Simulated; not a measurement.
Si:
Space group Cmcm (No. 63); a = 3.8238 Å, b = 10.6960 Å, c = 12.6518 Å, α = 90.00°, β = 90.00°, γ = 90.00°

| atom | site | symmetry | x | y | z |
|---|---|---|---|---|---|
| Si | 8f | m.. | 0.0000 | 0.2430 | 0.5549 |
| Si | 8f | m.. | 0.0000 | 0.5713 | 0.1572 |
| Si | 8f | m.. | 0.0000 | 0.0288 | 0.5906 |
(The calculation used a cell of 12 atoms; values per cell refer to that cell.)

Relaxed at zero pressure with PBEsol (plane waves, PAW).

Task: The volume is raised by 9 % and shape and atoms relax at that volume. What pressure results, and how do the axes share the change?

Result: -5.8 GPa; a 3.0 %, b 2.3 %, c 3.5 %; the energy rises by 38 meV/atom.

Task: The gap sampled on the k-mesh is 0.40 eV before. And after?

Result: 0.55 eV.

Task: Give the new structure.

Result: 
Space group Cmcm (No. 63); a = 3.9382 Å, b = 10.9388 Å, c = 13.0929 Å, α = 90.00°, β = 90.00°, γ = 90.00°

| atom | site | symmetry | x | y | z |
|---|---|---|---|---|---|
| Si | 8f | m.. | 0.0000 | 0.2428 | 0.5533 |
| Si | 8f | m.. | 0.0000 | 0.5708 | 0.1565 |
| Si | 8f | m.. | 0.0000 | 0.0280 | 0.5891 |

The phase is kept; no other phase was compared at this pressure.

The first step of the workflow began from a Materials Project structure, measured or hypothetical; the Crystallography Open Database copy checked does not list it. It is not the phase usual at ambient conditions (space group No. 227). The PBEsol relaxation kept the symmetry of its start; its stability against distortions is not shown here.

Potentials: the earlier of the program's two PAW sets. The files were generated under PBE; for other functionals the program regenerates the frozen cores, and for LDA and PBEsol the local potential too.
